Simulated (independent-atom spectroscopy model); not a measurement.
Simulated: specular X-ray reflectivity by Parratt recursion with Névot-Croce roughness and Henke factors; no beam divergence or background; θ is the grazing angle of incidence, not 2θ. Photon energy 8047.8 eV (λ = 1.5406 Å).

Problem. A film of SnO₂ lies on SiO₂ (density 2.2 g/cm³, roughness 0.48 nm). What thickness, density and surface roughness give this curve?

(θ (°), log₁₀ R): (0.100, -0.02), (0.150, -0.04), (0.200, -0.06), (0.250, -0.10), (0.300, -0.19), (0.350, -0.42), (0.400, -1.04), (0.450, -1.98), (0.500, -1.60), (0.550, -1.58), (0.600, -1.89), (0.650, -2.56), (0.700, -2.88), (0.750, -2.46), (0.800, -2.38), (0.850, -2.56), (0.900, -3.03), (0.950, -3.64), (1.000, -3.26), (1.050, -3.01), (1.100, -3.03), (1.150, -3.29), (1.200, -3.83), (1.250, -4.07), (1.300, -3.67), (1.350, -3.51), (1.400, -3.58), (1.450, -3.89), (1.500, -4.41), (1.550, -4.40), (1.600, -4.06), (1.650, -3.96), (1.700, -4.08), (1.750, -4.41), (1.800, -4.85), (1.850, -4.71), (1.900, -4.44), (1.950, -4.38), (2.000, -4.53), (2.050, -4.86)

Solution. The curve was made with thickness 14.9 nm, density 5.93 g/cm³ and roughness 0.34 nm. In a fit the fringe spacing fixes the thickness, the fringe contrast, and the critical angle where the film's is the higher one, the density, and the decay at high angle the roughness. Three successive clear minima on this grid, from 1.25° to 1.8°, give λ/(2Δsin θ) ≈ 16 nm without a refraction correction.
